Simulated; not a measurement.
**Sr₃Ca: what symmetry allows forces and stress to be**

```
Sr Ca
1.0
     6.26124    0.00000    0.00000
     0.00000    5.94300    0.00000
     0.00000    0.00000    6.34341
Sr Ca
3 1
Direct
  0.00000 0.50000 0.50980
  0.50000 0.00000 0.50889
  0.50000 0.50000 0.98557
  0.00000 0.00000 0.99574
```

Method: DFT PBEsol, scalar-relativistic, plane waves, PAW.

Plane waves to 420 eV, a k mesh through Γ of 6×6×6 on the computed 4-atom cell and Gaussian smearing (0.10 eV); no spin polarisation.

This distorted cell has space group Pmm2, with 4 operations.

Task: Without a calculation: in which directions can each atom feel a force?

Result: A force must be left unchanged by every operation that keeps its atom in place, so it lies in the space that those operations leave fixed. Atoms that the group maps onto each other feel forces of one size.
| atom | site symmetry | operations at the site | equivalent to atom | allowed force (Cartesian) |
| --- | --- | --- | --- | --- |
| Sr1 | mm2 | 4 | 1 | along (0.00, 0.00, 1.00) |
| Sr2 | mm2 | 4 | 2 | along (0.00, 0.00, 1.00) |
| Sr3 | mm2 | 4 | 3 | along (0.00, 0.00, 1.00) |
| Ca4 | mm2 | 4 | 4 | along (0.00, 0.00, 1.00) |

That leaves 4 independent force components of 12, tied by 1 condition that the forces sum to zero, so 3 remain. A relaxation in this cell that keeps the symmetry moves the atoms in these directions alone.

Task: And the stress tensor?

Result: It must be invariant under the point group, which leaves 3 independent components: yz, xz, xy vanish.

Task: Do the computed values obey this?

Result: Yes. Forces (eV/Å):
```
Sr1  0.000  0.000 -0.110
Sr2  0.000  0.000 -0.122
Sr3  0.000  0.000  0.191
Ca4  0.000  0.000  0.041
```

Stress (GPa, compression positive, xx yy zz yz xz xy): -1.83 -1.66 -1.91 0.00 0.00 0.00. The program imposes the same operations on density, forces and stress, so this confirms the analysis and is no independent test of the calculation.

Timing: the PBEsol single point behind this (4 atoms in its input) took 45 s on one thread (processor not recorded). The program was a development build.
